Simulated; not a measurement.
How settings move the G0W0 gap of BeTe (wurtzite)

BeTe (wurtzite), relaxed with r2SCAN; one-shot G0W0 without spin-orbit coupling. All values are calculated for a non-magnetic cell, which may be hypothetical.

```
Be Te
1.0
     3.98661    0.00000    0.00000
    -1.99331    3.45251    0.00000
     0.00000    0.00000    6.58123
Be Te
2 2
Direct
  0.33333 0.66667 0.00073
  0.66667 0.33333 0.50073
  0.33333 0.66667 0.37427
  0.66667 0.33333 0.87427
```

Gaps are read over the mesh points alone. G0W0 here is at a finite number of bands, screening cutoff and k mesh, not at the basis limit.
```tsv
start	potentials	frequency model	mesh	empty bands	screening cutoff (eV)	Kohn-Sham gap (eV)	G0W0 gap (eV)
r2SCAN	PAW	contour deformation	6×6×2	205	100	2.57	3.21
r2SCAN	PAW	contour deformation	6×6×2	496	180	2.57	3.32
r2SCAN	PAW	contour deformation	6×6×2	963	260	2.57	3.36
HSE06	PAW	contour deformation	6×6×2	496	180	2.92	3.42
PBE	PAW	contour deformation	6×6×2	496	180	2.24	3.13
PBE0	PAW	contour deformation	6×6×2	496	180	3.58	3.59
r2SCAN	PAW	Godby-Needs pole	6×6×2	496	180	2.57	3.26
r2SCAN	PAW	contour deformation	6×6×4	147	80	2.57	3.14
r2SCAN	norm-conserving	contour deformation	6×6×2	496	180	2.58	3.33
```

Over the mesh points the r2SCAN gap of 2.57 eV becomes a quasiparticle gap of 3.36 eV (Γ to M), a change of +0.79 eV. Renormalisation factors Z lie between 0.76 and 0.81.

Raising bands and cutoff together moves the gap by +0.11 eV (100 to 180 eV), then +0.04 eV (180 to 260 eV); the last step is still large, so the basis limit isn't reached. Starting from HSE06 (2.92 eV against r2SCAN's 2.57 eV) gives 3.42 eV, +0.10 eV from G0W0@r2SCAN at the same screening cutoff. Starting from PBE (2.24 eV against r2SCAN's 2.57 eV) gives 3.13 eV, -0.19 eV from G0W0@r2SCAN at the same screening cutoff. Starting from PBE0 (3.58 eV against r2SCAN's 2.57 eV) gives 3.59 eV, +0.27 eV from G0W0@r2SCAN at the same screening cutoff. The Godby-Needs plasmon pole differs from contour deformation by -0.06 eV. Norm-conserving potentials (wave cutoff 1520 eV against 500 eV) shift the quasiparticle gap by +0.01 eV and the r2SCAN gap by +0.01 eV. r2SCAN runs take a wave cutoff of 500 eV.

The program warns that the k mesh is coarse for exact exchange in some of these runs, so their gaps aren't converged.

Run times: 9 timed runs behind this (inputs of 4 atoms) took 6.7 to 38 s of wall time each (median 30 s), on one NVIDIA H100 GPU, with 2 threads of AMD EPYC 7R13 (Zen 3). The hosts were shared, and the program was a development build.
